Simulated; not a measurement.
**Calculated ¹¹⁹Sn Mössbauer parameters for ZnS with Sn replacing Zn**

Cell: a supercell of ZnS (space group P6_3mc) built from a structure deposited in the COD, with the ions relaxed around the defect (PBE).

```xyz
48
Lattice="7.6454 0.0000 0.0000 -5.7340 9.9317 0.0000 0.0000 0.0000 12.5200" Properties=species:S:1:pos:R:3 pbc="T T T"
Zn   -0.0266   -0.0736   -0.1416
Zn   -1.8443    3.2808    0.0242
Zn   -3.7918    6.6205    0.0127
Zn    3.8043    0.0030    0.0014
Zn    1.9772    3.3515   -0.1180
Zn    0.0034    6.6166   -0.0026
Zn   -0.0810    0.0082    6.3408
Zn   -2.0959    3.4006    6.3632
Zn   -3.8779    6.6788    6.2266
Zn    3.7576    0.0357    6.2392
Zn    1.8574    3.3742    6.3433
Zn   -0.0553    6.6436    6.2426
Sn    0.5078    1.9272    3.3088
Zn   -1.8758    5.4027    3.1387
Zn   -3.8455    8.7942    3.0996
Zn    3.9610    2.2546    3.1128
Zn    1.9639    5.6416    3.1179
Zn   -0.1373    8.7452    3.1220
Zn    1.8824    1.1194    9.3878
Zn   -0.0320    4.4287    9.3847
Zn   -1.9322    7.7513    9.3794
Zn    5.6874    1.1146    9.3862
Zn    3.8195    4.4803    9.4241
Zn    1.8868    7.6814    9.3586
S    -0.1140   -0.4032    2.1392
S    -1.6884    3.2004    2.3771
S    -3.7110    6.6169    2.3447
S     3.7683    0.0409    2.3454
S     2.2859    3.5707    2.1571
S    -0.0279    6.5542    2.3358
S    -0.0380   -0.0204    8.6647
S    -1.9672    3.3368    8.6753
S    -3.8305    6.6490    8.5628
S     3.7840    0.0207    8.5790
S     1.9169    3.3525    8.6687
S    -0.0409    6.6252    8.5766
S    -0.1462    2.2868    5.8833
S    -1.9748    5.5467    5.4745
S    -3.9080    8.8915    5.4521
S     3.7281    2.2516    5.4627
S     1.8637    5.5506    5.4622
S    -0.0640    8.8566    5.4645
S     1.8933    1.1063   11.7350
S     0.0235    4.4152   11.7251
S    -1.8970    7.7391   11.7252
S     5.7125    1.0925   11.7267
S     3.9258    4.4346   11.7319
S     1.9288    7.6368   11.6778
```

Sites (sets of like atoms) are named by element and the number of their first atom in this list.

All values are calculated (DFT, PBE, plane waves and PAW, scalar-relativistic, 420 eV cutoff, Γ-centred 3×2×2 k-points, Fermi–Dirac smearing 0.01 eV), not measured.

Isomer shifts (against SnO₂) follow from the electron density at the nucleus, δ = α(ρ − ρ₀), with α = 0.099 mm s⁻¹ a₀³ and ρ₀ = 183191.44 a₀⁻³ from a line fitted to 8 measured compounds at this level of theory (rms miss 0.12 mm/s). ΔE_Q = ½eQV_zz(1 + η²/3)^½ with Q = -0.132 b for the 23.9 keV state.

Problem. Where do the absorption lines lie?

Solution. Sn (1 atom a cell): δ = 3.80, |ΔE_Q| = 0.51 mm/s, a doublet at 3.54 and 4.05 mm/s.

The defect repeats with the cell of 48 atoms, so it feels its images: sites between two images don't show the values beside a lone defect, and zeros or small values of η there can come from the images' arrangement. Without spin–orbit coupling (the program notes it for Sn) the gradients can shift by some per cent, and by up to a factor of two, as the program warns. Shifts outside the range of the fitted compounds (-0.5 to 3.2 mm/s for Sn) are extrapolations.

The relaxation (10 steps) took 12 min of wall time (49 min of CPU time) and 5.8 GiB at its peak, on 4 threads of Arm Neoverse V1 (aarch64; 8 cores open to the job, memory cap 8.0 GiB, no GPU), a shared host with a load of 0.7 a core.
